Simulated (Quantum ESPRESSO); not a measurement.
Field gradients of TeO2 from the PAW reconstruction of the field gradient on a scalar-relativistic PBE ground state (a modified build of Quantum ESPRESSO, JTH datasets). The input of pw.x:

```
&CONTROL
  calculation = 'scf'
  prefix = 'x'
  pseudo_dir = './pseudo'
  outdir = './out'
  tprnfor = .true.
/
&SYSTEM
  ibrav = 0
  nat = 12
  ntyp = 2
  ecutwfc = 45
  ecutrho = 180
  occupations = 'fixed'
  nbnd = 40
/
&ELECTRONS
  conv_thr = 1e-11
/
ATOMIC_SPECIES
Te 127.600 Te.GGA_PBE-JTH.UPF
O 15.999 O.GGA_PBE-JTH.UPF
CELL_PARAMETERS angstrom
    4.832620000000     0.000000000000     0.000000000000
    0.000000000000     4.832620000000     0.000000000000
    0.000000000000     0.000000000000     7.651290000000
ATOMIC_POSITIONS crystal
Te     0.972270000000     0.972270000000     0.500000000000
Te     0.527730000000     0.472270000000     0.750000000000
Te     0.027730000000     0.027730000000     0.000000000000
Te     0.472270000000     0.527730000000     0.250000000000
O      0.739790000000     0.860740000000     0.315120000000
O      0.639260000000     0.239790000000     0.565120000000
O      0.260210000000     0.139260000000     0.815120000000
O      0.360740000000     0.760210000000     0.065120000000
O      0.239790000000     0.639260000000     0.434880000000
O      0.139260000000     0.260210000000     0.184880000000
O      0.760210000000     0.360740000000     0.934880000000
O      0.860740000000     0.739790000000     0.684880000000
K_POINTS automatic
5 5 3 0 0 0
```
The cell comes from the Materials Project (a computed structure). It is TeO2 in P4₁2₁2; whether this form has been observed was not checked. Stability against distortions was not tested. Forces on the atoms reach 1.52 eV/Å at this level.

Vzz is the sum of three terms, each taken along its main axis: the smooth valence density, the ions (nucleus and frozen core) with the augmentation charges of all other spheres, and the all-electron minus smooth density in the atom's own sphere. The split hangs on the datasets.  Cores are frozen. Against all-electron runs on small test molecules, this scheme's |Vzz| missed by −2 to +6 % on O. Te had no test against all-electron runs. Spin–orbit coupling is left out, a limit on Te.

| site | smooth valence density | ions and other spheres | own sphere | Vzz (a.u.) |
|---|---|---|---|---|
| Te (atoms 1, 2, 3, 4) | 0.046 | -0.094 | (withheld) | (withheld) |
| O (atoms 5, 6, 7, 8, 9, 10, …) | -0.013 | 0.363 | (withheld) | (withheld) |

**Question.** Some entries are withheld; supply them.

**Answer.** 
- Te (atoms 1, 2, 3, 4), own sphere: -4.792
- Te (atoms 1, 2, 3, 4), Vzz (a.u.): -4.840
- O (atoms 5, 6, 7, 8, 9, 10, …), own sphere: 1.019
- O (atoms 5, 6, 7, 8, 9, 10, …), Vzz (a.u.): 1.369
